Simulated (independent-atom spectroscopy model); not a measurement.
## Electron backscattering and penetration of Ba₂TeP₂O₉

Material: Ba₂TeP₂O₉, density 4.5 g/cm³ (from a DFT-relaxed cell). Monte Carlo simulation with 6000 electron tracks, free-atom Dirac elastic cross sections and the Joy-Luo stopping power; no straggling, secondaries or channelling.

Beam tilt 30° from the normal.

| beam (keV) | backscatter coefficient | mean exit energy / beam energy | depth holding 99 % of tracks (nm) | median deposition depth (nm) | radius holding 90 % of exits (nm) |
| --- | --- | --- | --- | --- | --- |
| 5 | 0.34 | 0.70 | 220 | 65 | 120 |
| 15 | 0.36 | 0.72 | 1300 | 380 | 720 |
| 50 | 0.37 | 0.73 | 9400 | 2800 | 5300 |

Run: 2.4 s of CPU time on 1 thread of Intel(R) Xeon(R) Processor @ 2.60GHz (shared host), peak memory 0.87 GiB.
